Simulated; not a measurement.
Ag$_{2}$S (anti-fluorite)

```yaml
crystal:
  lattice:
    - [0.00000, 3.04486, 3.04486]
    - [3.04486, 0.00000, 3.04486]
    - [3.04486, 3.04486, 0.00000]
  atoms:
    - { symbol: S, position: [0.00000, 0.00000, 0.00000] }
    - { symbol: Ag, position: [0.25000, 0.25000, 0.25000] }
    - { symbol: Ag, position: [0.75000, 0.75000, 0.75000] }
```

Scan: atom 3 (Ag, nearest neighbour S at 2.637 Å; its periodic images, 4.3 Å or more away, move with it) is displaced along Cartesian x, direction (1.000, 0.000, 0.000) in Cartesian axes, by s. The other atoms stay.

The numbers are results of PBEsol (plane waves to 420 eV, PAW, scalar-relativistic), not measurements. k mesh 11×11×11 (Γ-centred), Fermi-Dirac smearing 0.05 eV. Energies are smeared free energies. With partly filled bands, energies and forces of such displacements shift with the k mesh and the smearing. Ag2S was placed on the fluorite prototype; in this space group it isn't among the measured cells at hand, so whether it has been observed is unchecked; the measured ambient cells at hand have space group No. 14. Ag2S was relaxed with its symmetry unable to fall. At this level the bands of Ag2S touch or barely overlap. The zero of ΔE is the undisplaced structure. The last digit holds for this mesh only.

```
s (Å)   ΔE (meV/cell)
------  -------------
-0.260          52.12
-0.208          32.04
-0.156          17.49
-0.104           7.61
-0.052           1.88
0.000            0.00
0.052            1.88
0.104            7.61
0.156           17.49
0.208           32.04
0.260           52.12
```

**Question.** What force constant k = d²E/ds² at s = 0 does the table give?

**Answer.** 1.4 eV/Å². It is the second difference of the nearest points, corrected with the next pair.

**Question.** With k = 1.38 eV/Å² from the forces, is the well harmonic out to s = 0.260 Å?

**Answer.** ½ks² = 46.8 meV/cell against the computed 52.1 meV/cell, so the well is stiffer than harmonic there.

(A displaced cell: forces are minus the slopes of the energy, force constants its curvatures, and phonons follow from these.)
